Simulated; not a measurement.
**BRu, first-principles data**

BRu:
```xyz
2
Lattice="2.6714 0.0000 0.0000 0.0000 2.6714 0.0000 0.0000 0.0000 2.6714" Properties=species:S:1:pos:R:3 pbc="T T T"
Ru     0.0000     0.0000     0.0000
B      1.3357     1.3357     1.3357
```

Space group Pm-3m (No. 221), CsCl type; conventional cell a = b = c = 2.671 Å, α = β = γ = 90.00°.

Method: PBEsol (plane waves, PAW). The cell and atoms are relaxed at this level. Other levels are named where they apply.

### Cell and energy

- Volume per atom: 9.53 Å³
- Density: 9.75 g/cm³
- Formation energy from the elements (no fitted shifts): 14 meV/atom

### Electronic structure

- Electronic character: metallic (no gap)
- Density of states at the Fermi level: 0.53 states/eV per atom (mean over ±0.08 eV)
- Gap with spin–orbit coupling: none (metallic)

### Mechanics

* **Bulk modulus (Birch–Murnaghan fit)**: 349 GPa
* **Pressure derivative B′**: 4.5
* **Elastic constants (relaxed ions, GPa)**: C11 = 687, C12 = 181, C44 = 77.5
* **Mechanical stability**: stable (all eigenvalues of C positive)
* **Hill bulk and shear moduli**: 349 and 128 GPa
* **Young's modulus**: 341 GPa
* **Poisson's ratio**: 0.34
* **Debye temperature from the elastic constants**: 570 K

### Phonons

* **Highest zone-centre frequency**: 251 cm⁻¹
* **Zone-centre stability**: no imaginary mode at Γ

A made-up cell: these elements were put on the sites of a structure type; neither database checked (COD, Materials Project) lists it. Its standing as an ambient phase is unchecked. The cell was relaxed with PBEsol under the symmetry of its start. No spin polarisation was allowed. As this level gives no gap, shear constants depend on the k-mesh and smearing (Fermi–Dirac, 0.1 eV here). As this level gives no gap, phonon frequencies hold no LO–TO term and depend on the k-mesh and smearing (Fermi–Dirac, 0.1 eV here). The references are the lowest solids computed at this level, not always the standard phases. Spin–orbit coupling is left out wherever it is not named.

Potentials: the earlier of the program's two PAW sets. The files were generated under PBE; for other functionals the program regenerates the frozen cores, and for LDA and PBEsol the local potential too.
